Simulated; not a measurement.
A starting guess for W:

```yaml
crystal:
  lattice:
    - [-1.58000, 1.58000, 1.58000]
    - [1.58000, -1.58000, 1.58000]
    - [1.58000, 1.58000, -1.58000]
  atoms:
    - { symbol: W, position: [0.00000, 0.00000, 0.00000] }
```

Task: What pressure does the unnamed program at the PBE level (PAW) find here?

Result: 7.3 GPa.

Task: Cell and atoms are relaxed under the start's symmetry. What changes?

Result: The volume grows by 2.3 % and the energy changes by -8 meV/atom; space group Im-3m. Structure at the end of this first relaxation, on a 15×15×15 k-mesh:
```yaml
crystal:
  lattice:
    - [-1.59214, 1.59214, 1.59214]
    - [1.59214, -1.59214, 1.59214]
    - [1.59214, 1.59214, -1.59214]
  atoms:
    - { symbol: W, position: [0.00000, 0.00000, 0.00000] }
```

The cell was relaxed with PBE under the symmetry of its start. No spin polarisation was allowed. Scalar-relativistic: spin–orbit coupling is off unless named, which matters more the heavier the elements.

Potentials: the later of the program's two PAW sets.
